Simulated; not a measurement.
This cell of MgS (rock salt) is off equilibrium:

```xyz
4
Lattice="0.0000 5.2297 5.2297 2.6149 0.0000 2.6149 2.6149 2.6149 0.0000" Properties=species:S:1:pos:R:3 pbc="T T T"
Mg     2.6814     2.4935     2.8027
Mg     2.5483     5.3510     5.0419
S      0.0000     0.0000     0.0000
S      2.6149     2.6149     5.2297
```

The numbers are results of PBE (plane waves to 420 eV, PAW, scalar-relativistic), not measurements. k mesh 11×11×11 (Γ-centred), Fermi-Dirac smearing 0.05 eV. Compression counts positive. MgS was relaxed with its symmetry unable to fall. The relaxation of MgS began in P3_121 and ended in this group.

Question: What forces act on the atoms (eV/Å, Cartesian)?

Answer: 
```json
[
 {"atom": "Mg1", "Fx": "-0.203", "Fy": "0.390", "Fz": "-0.674"},
 {"atom": "Mg2", "Fx": "0.203", "Fy": "-0.390", "Fz": "0.674"},
 {"atom": "S3", "Fx": "0.000", "Fy": "0.000", "Fz": "0.000"},
 {"atom": "S4", "Fx": "0.000", "Fy": "0.000", "Fz": "0.000"}
]
```

Question: What is the stress tensor (GPa)?

Answer: 
```
   0.27    -0.06    -0.38
  -0.06     1.21     0.57
  -0.38     0.57     3.23
```
The pressure, a third of the trace, is 1.57 GPa.

(For displaced atoms, the force is minus the slope of the energy, and its curvature is a force constant, which sets phonon frequencies.)
